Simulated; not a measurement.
Input file for the program:

Input:
```yaml
crystal:
  lattice:
    - [3.0022771896, 0.0, 0.0]
    - [0.0, 3.0022771896, 0.0]
    - [0.0, 0.0, 3.9039232501]
  atoms:
    - { symbol: Hg, position: [0.0, 0.0, 0.0] }
    - { symbol: Pt, position: [0.5, 0.5, 0.5] }
kpoints:
  mp_grid: { grid: [14, 14, 11] }
  band_path:
    path:
      - [[0.0, 0.0, 0.0], [0.0, 0.5, 0.0], [0.5, 0.5, 0.0], [0.0, 0.0, 0.0], [0.0, 0.0, 0.5], [0.0, 0.5, 0.5], [0.5, 0.5, 0.5], [0.0, 0.0, 0.5]]  # Γ-X-M-Γ-Z-R-A-Z
      - [[0.0, 0.5, 0.0], [0.0, 0.5, 0.5]]  # X-R
      - [[0.5, 0.5, 0.0], [0.5, 0.5, 0.5]]  # M-A
    npoints: 12
hamiltonian:
  xc: r2scan
  pseudopotentials: { kind: paw }
scf:
  n_extra_bands: 8
  convergence: { dr2_threshold: 0.0000000001 }
  occupations: { method: gaussian, width: 0.1 }
checkpoint: { write: metal.run }
output:
  forces: true
  stress: true
  eigenvalues: true
  cutoff_correction: 700 eV
  dos:
    e_range: [-15.0, 12.0]
    de: 0.05
    nscf_kmesh: { grid: [21, 21, 16] }
    projected: { site_lists: { cell: [Hg, Pt] } }
```

Output (shortened):

```
Pseudopotential: Hg, paw, valence charge 20
Pseudopotential: Pt, paw, valence charge 18
Functional definition: r2SCAN
Crystal: 2 atoms, lattice volume = 35.189 Å³
Basis set: ecut = 500 eV, 887 PW (Γ), exchange–correlation on 96×96×120 points (64 copies of the dense FFT grid, shifted against one another)
Bands: 27, of which v1, the nominal top of the filled ones, is band 19 counted from 1 (18 counted from 0)
Symmetry: 16 space group operations
Space group: P4/mmm (ITA 123), of the structure as read, at distance tolerance 3.3e-5 Å
k-points: 216 of 2156
SCF iter   1: F=—  HF=-26364.641452 eV  |F-HF|=—  |Δ(HF+E_count)|=         —  Δρ=1.36e-2  dr2=5.94e-2  dr2_τ=2.35e-2  ethr=1.77e-3  ⟨swp⟩=5.1  Hψ=23526  notcnv=0  defer=29
preconditioner: auto → Kerker (q_TF=auto, 2.763 Å⁻¹)
SCF iter   2: F=—  HF=-26364.634165 eV  |F-HF|=—  |Δ(HF+E_count)|=   7.29e-3  Δρ=6.16e-3  dr2=9.38e-3  dr2_τ=1.78e-3  ethr=1.56e-4  ⟨swp⟩=1.2  Hψ=7643  notcnv=0  defer=350
SCF iter   3: F=—  HF=-26364.633933 eV  |F-HF|=—  |Δ(HF+E_count)|=   2.32e-4  Δρ=1.97e-3  dr2=8.95e-4  dr2_τ=1.00e-4  ethr=2.47e-5  ⟨swp⟩=2.3  Hψ=7399  notcnv=0  defer=350
SCF iter   4: F=—  HF=-26364.634133 eV  |F-HF|=—  |Δ(HF+E_count)|=   2.00e-4  Δρ=4.49e-4  dr2=4.30e-5  dr2_τ=7.19e-6  ethr=2.36e-6  ⟨swp⟩=2.2  Hψ=7076  notcnv=0  defer=350
SCF iter   5: F=—  HF=-26364.634183 eV  |F-HF|=—  |Δ(HF+E_count)|=   5.01e-5  Δρ=1.35e-4  dr2=5.35e-6  dr2_τ=3.22e-7  ethr=1.13e-7  ⟨swp⟩=2.0  Hψ=7566  notcnv=0  defer=350
SCF iter   6: F=—  HF=-26364.634190 eV  |F-HF|=—  |Δ(HF+E_count)|=   7.53e-6  Δρ=3.14e-5  dr2=2.69e-7  dr2_τ=2.04e-8  ethr=1.41e-8  ⟨swp⟩=2.0  Hψ=7732  notcnv=0  defer=350
SCF iter   7: F=—  HF=-26364.634202 eV  |F-HF|=—  |Δ(HF+E_count)|=   1.17e-5  Δρ=1.11e-5  dr2=4.40e-8  dr2_τ=2.96e-9  ethr=7.08e-10  ⟨swp⟩=2.0  Hψ=7688  notcnv=0  defer=350
SCF iter   8: F=—  HF=-26364.634202 eV  |F-HF|=—  |Δ(HF+E_count)|=   2.37e-8  Δρ=2.54e-6  dr2=1.73e-9  dr2_τ=8.75e-11  ethr=1.16e-10  ⟨swp⟩=2.0  Hψ=7729  notcnv=0  defer=350
SCF iter  10: F=-26364.634202 eV  HF=-26364.634202 eV  |F-HF|=3.64e-12  |Δ(HF+E_count)|=  1.13e-10  Δρ=1.48e-7  dr2=9.09e-12  dr2_τ=6.23e-13  ethr=1.00e-12  ⟨swp⟩=8.3  Hψ=24279  notcnv=0
SCF 1 converged in 10 iterations: F = -26364.634202 eV  dr2 = 9.09e-12
NSCF: frozen V_eff on 111 k-points
NSCF: frozen V_eff on 594 k-points
SCF converged after 10 iterations
Free energy (F): -26364.634202 eV
Harris-Foulkes:  -26364.634202 eV  (|F-HF|=3.64e-12)
Internal energy: -26364.631274 eV  (E = F + TS)
E sigma→0 (E₀):  -26364.632738 eV
Entropy (-TS):   -0.002929 eV (-1.464 meV/atom)
Estimated correction to a cutoff of 700 eV: -0.003863 eV
Fermi energy:    20.107668 eV
--- Per-component energies (eV) ---
  E_band       = -499.944178
  E_kinetic    = 1243.115567
  E_local      = -3710.971407  (includes V_loc(G=0)·N_el)
  E_nonlocal   = 277.149343
  E_hartree    = 1516.757361
  E_xc         = -458.677176
  E_vxc        = -627.415844  (∫ρ·V_xc dr)
  E_paw        = -19450.992277  (= ΣΔE_a)
  E_vpaw       = -756.680580  (= ΣTr[D̂ρ^β])
  E_aug_tail   = 0.000514  (compensation charges beyond the density's cutoff)
  E_vtau       = 41.343607  (kinetic-family band-sum trace: ∫τ·v_τ [+ j·A + Jᵃ·Aᵃ] dr)
  E_ewald      = -5780.632777
  E_core_change = -0.380422  (= ΣΔE_core)
  E_smearing   = -0.002929  (= −TS)
  E_closure    = 0.000000  (closes the sum)
  Σ components = -26364.634202   (vs F -26364.634202, Δ=0.00e0)
  [band-id]    e_kinetic+e_local+e_nonlocal+2·e_hartree+e_vxc+e_vpaw+e_augmentation_tail+e_vtau = -499.944077   (vs E_band -499.944178, Δ=1.01e-4)
--- Forces (eV/Å), atoms counted from 1 ---
  atom   1  Hg     0.00000000     0.00000000     0.00000000
  atom   2  Pt     0.00000000     0.00000000     0.00000000
  max |Σ_I F_I| component: 0.0 eV/Å
--- Stress (GPa, compression-positive) ---
       -0.001814       0.000000       0.000000
        0.000000      -0.001814       0.000000
        0.000000       0.000000       0.000054
  P = ⅓ Tr σ = -0.0012 GPa (-0.012 kbar)
--- Band table (eV; the first three rows and the last of 216) ---
  k-point 0: bands = ["-97.4516", "-79.7408", "-45.2840", "-45.2840", "-45.2700", "-33.4272", "-33.3480", "-33.3480", "9.6241", "11.1396", "11.4002", "12.7851", "12.7851", "13.3541", "16.1788", "16.9759", "18.8431", "18.8431", "19.1154", "21.7704", "26.6664", …
  k-point 1: bands = ["-97.4516", "-79.7408", "-45.2839", "-45.2839", "-45.2701", "-33.4277", "-33.3480", "-33.3480", "9.7267", "11.1551", "11.4428", "12.7991", "12.7991", "13.3593", "16.1449", "16.9067", "18.7595", "18.7595", "19.1036", "21.0395", "27.5980", …
  k-point 2: bands = ["-97.4516", "-79.7408", "-45.2839", "-45.2839", "-45.2702", "-33.4289", "-33.3481", "-33.3481", "10.0225", "11.1977", "11.5717", "12.8378", "12.8378", "13.3733", "16.0533", "16.6614", "18.5432", "18.5432", "19.0719", "19.6928", …
  k-point 215: bands = ["-97.4487", "-79.7330", "-45.3305", "-45.3305", "-45.2624", "-33.4503", "-33.4503", "-33.4122", "11.4581", "11.9867", "11.9867", "13.2652", "14.0990", "15.2913", "15.7747", "15.7747", "18.3444", "20.0810", "21.8976", "25.3130", …
```

Cost: very roughly 50 core-seconds on shared cores.

The workflow started from an entry of the Crystallography Open Database (COD). Whether it is the stable phase at ambient conditions was not checked. The cell was relaxed with r²SCAN under the symmetry of its start; whether a distortion lowers the energy is not shown. The run is not spin-polarised. Spin–orbit coupling is left out wherever it is not named.

Potentials: the later of the program's two PAW sets.

The program is a plane-wave DFT code.
